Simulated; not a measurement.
**Sensitivity of the gradients in Li₂CuPO₄ to the input**

This input was run with an electronic-structure code:

```yaml
crystal:
  lattice:
    - [5.06793, 0.0, 0.0]
    - [-0.030401, 5.358233, 0.0]
    - [-3.7e-05, -0.039888, 6.237985]
  atoms:
    - { symbol: Li, position: [0.491761, 0.155215, 0.000644] }
    - { symbol: Li, position: [0.996959, 0.328066, 0.751717] }
    - { symbol: Li, position: [0.491275, 0.672866, 0.746004] }
    - { symbol: Li, position: [0.490085, 0.674901, 0.254102] }
    - { symbol: Cu, position: [0.998862, 0.820722, 0.498674] }
    - { symbol: Cu, position: [0.004488, 0.331927, 0.250024] }
    - { symbol: P, position: [0.997391, 0.827269, 0.994878] }
    - { symbol: P, position: [0.497646, 0.178519, 0.505308] }
    - { symbol: O, position: [0.892716, 0.099653, 0.986392] }
    - { symbol: O, position: [0.304853, 0.820385, 0.99979] }
    - { symbol: O, position: [0.889643, 0.679111, 0.796436] }
    - { symbol: O, position: [0.386908, 0.313043, 0.707813] }
    - { symbol: O, position: [0.804259, 0.188967, 0.512948] }
    - { symbol: O, position: [0.4083, 0.89851, 0.50161] }
    - { symbol: O, position: [0.408, 0.31206, 0.294242] }
    - { symbol: O, position: [0.879444, 0.698785, 0.199418] }
kpoints:
  mp_grid: { grid: [5, 4, 4] }
scf:
  occupations: { method: fermi_dirac, width: 0.02 }
  max_iter: 80
hamiltonian:
  xc: pbe
  pseudopotentials: { kind: paw }
  hubbard: { sites: [{ species: Cu, l: d, u_eff: 20.0 }] }
output:
  forces: true
  stress: true
  populations: true
  efg:
    quadrupole_moments_barn: { Li: -0.0401, Cu: -0.22, O: -0.02558 }
    contact_densities: true
```

It converged. Of its output the block on the nuclei alone is shown, without the SCF iterations, energies, forces and stress (one atom of each set, the first 14 sets):

```
--- PAW observables at the nuclei: V_zz in 10²¹ V/m², potentials from the cell's mean, atoms counted from 1 ---
  atom   1  Li V_zz =    +0.098782   η = 0.5550   by run symmetry: allowed   C_q = -0.0958 MHz
            electrostatic potential = -168.632690 V   contact ρ = 94.441996 e/Å³
  atom   2  Li V_zz =    +0.059547   η = 0.8556   by run symmetry: allowed   C_q = -0.0577 MHz
            electrostatic potential = -169.379548 V   contact ρ = 94.563390 e/Å³
  atom   3  Li V_zz =    -0.062110   η = 0.7928   by run symmetry: allowed   C_q = +0.0602 MHz
            electrostatic potential = -168.964338 V   contact ρ = 94.505722 e/Å³
  atom   4  Li V_zz =    -0.060577   η = 0.5357   by run symmetry: allowed   C_q = +0.0587 MHz
            electrostatic potential = -169.036476 V   contact ρ = 94.512582 e/Å³
  atom   5  Cu V_zz =    -4.144598   η = 0.9558   by run symmetry: allowed   C_q = +22.0475 MHz
            electrostatic potential = -3755.900573 V   contact ρ = 147525.055981 e/Å³
  atom   6  Cu V_zz =    +1.478672   η = 0.6357   by run symmetry: allowed   C_q = -7.8659 MHz
            electrostatic potential = -3756.059370 V   contact ρ = 147525.608158 e/Å³
  atom   7  P  V_zz =    -0.587403   η = 0.9730   by run symmetry: allowed
            electrostatic potential = -1489.026253 V   contact ρ = 16008.354019 e/Å³
  atom   8  P  V_zz =    +0.427858   η = 0.9209   by run symmetry: allowed
            electrostatic potential = -1489.078047 V   contact ρ = 16008.264963 e/Å³
  atom   9  O  V_zz =    +8.714520   η = 0.2413   by run symmetry: allowed   C_q = -5.3901 MHz
            electrostatic potential = -620.563194 V   contact ρ = 2156.108773 e/Å³
  atom  10  O  V_zz =    +9.167806   η = 0.0485   by run symmetry: allowed   C_q = -5.6705 MHz
            electrostatic potential = -620.611176 V   contact ρ = 2155.841316 e/Å³
  atom  11  O  V_zz =    +8.638168   η = 0.3109   by run symmetry: allowed   C_q = -5.3429 MHz
            electrostatic potential = -620.469449 V   contact ρ = 2156.035295 e/Å³
  atom  12  O  V_zz =    +8.881033   η = 0.0554   by run symmetry: allowed   C_q = -5.4931 MHz
            electrostatic potential = -620.620525 V   contact ρ = 2155.884035 e/Å³
  atom  13  O  V_zz =    +8.891365   η = 0.2181   by run symmetry: allowed   C_q = -5.4995 MHz
            electrostatic potential = -620.672571 V   contact ρ = 2156.136102 e/Å³
  atom  14  O  V_zz =    +9.043693   η = 0.3255   by run symmetry: allowed   C_q = -5.5937 MHz
            electrostatic potential = -620.515418 V   contact ρ = 2155.970534 e/Å³
```

(1) Can these gradients be trusted, and how do they compare with a run on standard settings?

## Answers

(1) No. Against the standard input the change is `hamiltonian.hubbard`: not typed → {sites: [{species: Cu, l: d, u_eff: 20.0}]}; `scf.max_iter`: not typed → 80. A site carries the number of its first atom; V_zz in 10²¹ V/m².

```csv
site,atom,V_zz standard,η standard,V_zz here,η here
Cu5,5,3.23,0.39,-4.14,0.96
Cu6,6,1.33,0.51,1.48,0.64
P7,7,-0.71,0.99,-0.59,0.97
P8,8,-0.45,0.86,0.43,0.92
O9,9,8.69,0.28,8.71,0.24
O10,10,9.24,0.04,9.17,0.05
O11,11,8.55,0.40,8.64,0.31
O12,12,8.92,0.05,8.88,0.06
O13,13,8.75,0.25,8.89,0.22
O14,14,8.93,0.38,9.04,0.33
O15,15,8.76,0.35,8.83,0.27
O16,16,8.43,0.18,8.57,0.11
```

The largest change of V_zz along a kept axis is on Cu6, from 1.33 to 1.48. The whole tensor moves most on Cu5, by 1.92 along its most changed direction. In per cent, |V_zz| changes by +11 on Cu, -17 on P, -1 to +2 on O (all sites that start above 0.5, bar those whose gradient vanishes or changes sign or whose main axis turns by over 40°). On Cu5, P8 the largest principal value lies along another axis in the second run, so the two V_zz can't be compared directly. The table leaves out 4 of the 16 sites, with |V_zz| up to 0.10; their tensors move by 0.02 at most along any direction. The statements above cover all sites. At these positions the changed run has forces up to 0.7 eV/Å, so its atoms aren't at their own equilibrium. SCF iterations: 10 and 12. The changed input holds an enormous U, so its numbers aren't properties of the crystal.

On the reference run: With these PAW files V_zz is typically within 2 to 3 % of all-electron values, but misses above 10 % occur on Li.

Run times: of two timed runs behind this (inputs of 16 atoms), the shorter took 1.7 min of wall time and the longer 2.3 min, on one thread of Arm Neoverse V1. Launch command: `dft run input.yaml --threads 1 --pin off --max-ram 2560MiB --backend cpu --events-out ev --progress --plain --runs-dir out`. The hosts were shared, and the program was a development build.
